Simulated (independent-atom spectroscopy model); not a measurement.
Calculated: specular X-ray reflectivity by Parratt recursion with Névot-Croce roughness and Henke factors; no beam divergence or background; θ is the grazing angle of incidence, not 2θ. Photon energy 8047.8 eV (λ = 1.5406 Å).

Q: A film of Al lies on GaN (density 6.15 g/cm³, roughness 0.5 nm). What thickness, density and surface roughness give this curve?

(θ (°), log₁₀ R): (0.100, -0.01), (0.150, -0.01), (0.200, -0.02), (0.250, -0.03), (0.300, -0.05), (0.350, -0.76), (0.400, -1.85), (0.450, -2.58), (0.500, -2.59), (0.550, -2.45), (0.600, -2.40), (0.650, -2.42), (0.700, -2.48), (0.750, -2.58), (0.800, -2.71), (0.850, -2.87), (0.900, -3.08), (0.950, -3.33), (1.000, -3.66), (1.050, -4.11), (1.100, -4.88), (1.150, -6.08), (1.200, -4.75), (1.250, -4.33), (1.300, -4.13), (1.350, -4.03), (1.400, -4.00), (1.450, -4.01), (1.500, -4.06), (1.550, -4.15), (1.600, -4.28), (1.650, -4.45), (1.700, -4.67), (1.750, -4.96), (1.800, -5.33), (1.850, -5.70), (1.900, -5.73), (1.950, -5.48), (2.000, -5.26), (2.050, -5.13), (2.100, -5.05), (2.150, -5.03), (2.200, -5.04), (2.250, -5.09), (2.300, -5.16), (2.350, -5.28), (2.400, -5.42), (2.450, -5.58), (2.500, -5.77), (2.550, -5.93)

A: The curve was made with thickness 5.93 nm, density 2.56 g/cm³ and roughness 0.23 nm. In a fit the fringe spacing fixes the thickness, the fringe contrast the density (the film is lighter than the substrate, whose critical angle can dominate), and the decay at high angle the roughness. Three successive clear minima on this grid, from 0.5° to 1.9°, give λ/(2Δsin θ) ≈ 6.3 nm without a refraction correction.
